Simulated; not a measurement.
How far is this AlNi3 from the hull?

Level of theory: DFT PBE, scalar-relativistic, plane waves, PAW. Settings: cutoff 420 eV, Γ-centred meshes spaced at most about 0.3 Å⁻¹, and about 0.25 Å⁻¹ or finer for metals (2π included), Gaussian smearing. Spin is collinear.

Energies over the elements count from the elements' standard structures at the same level, with no fitted energy shifts.

These are static total energies at zero pressure. The magnetic state reached may not be the lowest.

The competitors are the elements and 7 reference phases of this chemical system (from databases or known types: Al3Ni, Al3Ni2, Al3Ni5, Al4Ni3, AlNi, AlNi2, AlNi3), relaxed at the same level; other known phases may be missing.

The candidate was reached from: Al and Ni ordered on hcp sites.

```yaml
crystal:
  lattice:
    - [2.62050, 0.00000, 0.00000]
    - [-1.31025, 2.26942, 0.00000]
    - [0.00000, 0.00000, 7.84699]
  atoms:
    - { symbol: Al, position: [0.00000, 0.00000, 0.50000] }
    - { symbol: Ni, position: [0.33333, 0.66667, 0.25524] }
    - { symbol: Ni, position: [0.33333, 0.66667, 0.74476] }
    - { symbol: Ni, position: [0.00000, 0.00000, 0.00000] }
```

Question: Where does it stand against these competitors?

Answer: Not the lowest form: another structure of the same formula lies lower. Its formation energy is -0.156 eV/atom. The lowest competing phase at this composition is this:

```json
{"phase": "AlNi3", "space group": "Pm-3m (No. 221)", "source": "Materials Project", "share of atoms": "1.0000", "ΔE_f (eV/atom)": "-0.431"}
```

The candidate lies 0.28 eV/atom above this phase. The candidate matches no cell in the subsets of the Crystallography Open Database and the Materials Project at hand. A phase this far over the hull is unlikely to be made. It carries parallel moments up to 0.4 μB.
